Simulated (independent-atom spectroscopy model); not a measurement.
# Microprobe k-ratios of Na₂CaP₂O₇

Material: Na₂CaP₂O₇, density 2.633 g/cm³ (from a DFT-relaxed cell). Simulated microprobe data: single-scattering Monte Carlo (8000 tracks, Dirac elastic cross sections, Joy-Luo stopping), k-ratios against notional pure-element standards, absorption on the way out, no fluorescence or Coster-Kronig feeding. H to Be give no line. Absorption of lines under 1 keV comes from tables that are poor there, so their k-ratios are uncertain by tens of per cent; lines near an edge of the matrix are ill-defined too.

Beam 10 keV at normal incidence, take-off angle 40°.

| line | mass share (%) | k-ratio | k / mass fraction | escaping fraction | mean depth (nm) |
| --- | --- | --- | --- | --- | --- |
| Na Kα | 17.7 | 0.126 | 0.71 | 0.67 | 350 |
| Ca Kα | 15.4 | 0.140 | 0.91 | 0.97 | 270 |
| P Kα | 23.8 | 0.208 | 0.87 | 0.91 | 320 |
| O Kα | 43.1 | 0.243 | 0.56 | 0.43 | 370 |

Run: 0.45 s of CPU time on 1 thread of Intel(R) Xeon(R) Processor @ 2.60GHz (shared host), peak memory 0.87 GiB. The time includes the standards where they had not yet been cached.
